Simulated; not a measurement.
**PaTl, relaxed from a CuAu-type start to space group Cmmm (read at 0.02 Å)**

Computed with an electronic-structure code (plane waves, PAW, 420 eV cutoff): PBE+U (U_eff = 3 eV on Pa 5f), scalar-relativistic, collinear spin, Γ-centred 6×6×4 mesh, 0.05 eV Gaussian smearing. The datasets are the program's generated set soft_2.

```yaml
crystal:
  lattice:
    - [3.52070, -0.01308, 0.00000]
    - [-0.01308, 3.52070, 0.00000]
    - [0.00000, 0.00000, 4.61643]
  atoms:
    - { symbol: Pa, position: [0.00000, 0.00000, 0.00000] }
    - { symbol: Tl, position: [0.50000, 0.50000, 0.50000] }
```

The structure was built from a prototype; whether the compound forms in it isn't claimed.

Starting moments: Pa 1.3 μB on each such atom, all parallel.

The open shells were started in several ways at this geometry.

(1) Which starts reach the lowest state found, and how high do the others end?
- carried from the relaxation
- from atoms, symmetry kept, no search for lower states
- from atoms, default search
- typed occupation matrices (real harmonics drawn at random), symmetry off
- typed occupation matrices (random orbitals), symmetry off
- from atoms, wider search

Answer:

(1) 
```tsv
start	above the lowest (meV/atom)	gap on the mesh (eV)	P (GPa)	largest spin moment (μB)	natural occupations	electrons by representation
carried from the relaxation	0.0	metal	0.0	1.05	Pa1 up: 0.03 0.03 0.03 0.03 0.04 0.07 0.96; Pa1 down: 0.01 0.02 0.02 0.02 0.02 0.03 0.04	1.1 in T2u
from atoms, symmetry kept, no search for lower states	41.0	metal	0.5	1.32	Pa1 up: 0.03 0.03 0.04 0.04 0.05 0.06 0.97; Pa1 down: 0.01 0.01 0.02 0.02 0.02 0.02 0.04	1.0 in A2u
from atoms, default search	0.0	metal	0.0	1.05	Pa1 up: 0.03 0.03 0.03 0.03 0.04 0.07 0.96; Pa1 down: 0.01 0.02 0.02 0.02 0.02 0.03 0.04	1.1 in T2u
typed occupation matrices (real harmonics drawn at random), symmetry off	35.8	metal	-0.2	1.00	Pa1 up: 0.02 0.02 0.03 0.04 0.04 0.04 0.96; Pa1 down: 0.02 0.02 0.02 0.02 0.03 0.03 0.03	1.0 in T2u
typed occupation matrices (random orbitals), symmetry off	0.6	metal	0.0	1.06	Pa1 up: 0.03 0.03 0.03 0.03 0.04 0.07 0.96; Pa1 down: 0.01 0.02 0.02 0.02 0.02 0.03 0.04	1.1 in T2u
from atoms, wider search	0.0	metal	0.0	1.05	Pa1 up: 0.03 0.03 0.03 0.03 0.04 0.07 0.96; Pa1 down: 0.01 0.02 0.02 0.02 0.02 0.03 0.04	1.1 in T2u
```

4 of 6 starts end within 2 meV/atom of the lowest state.

Representations are the program's labels for the first open shell's part-filled spin channel, by the site's point group or the nearest higher one; shares under 0.25 are left out.

«typed occupation matrices (real harmonics drawn at random), symmetry off» didn't keep its typed occupations; «typed occupation matrices (random orbitals), symmetry off» didn't keep its typed occupations

Of the lowest state: Open d and f shells can converge to several self-consistent states; each row is the one that its run reached. No spin–orbit coupling, a notable omission for heavy elements. Site moments are of spin, integrated over atomic spheres. Outside insulating oxides and halides a U of this size tends to overlocalise the f electrons and swell the cell by several per cent or more; the magnetism that it makes in a metal isn't a prediction either. The k-mesh is coarse, so small energy differences aren't converged.

Cost: 7 of the runs behind this (inputs of 2 atoms) needed 8.4 s to 2.3 min of wall time each (median 93 s), on 2 threads (processor not recorded). The program was a development build.
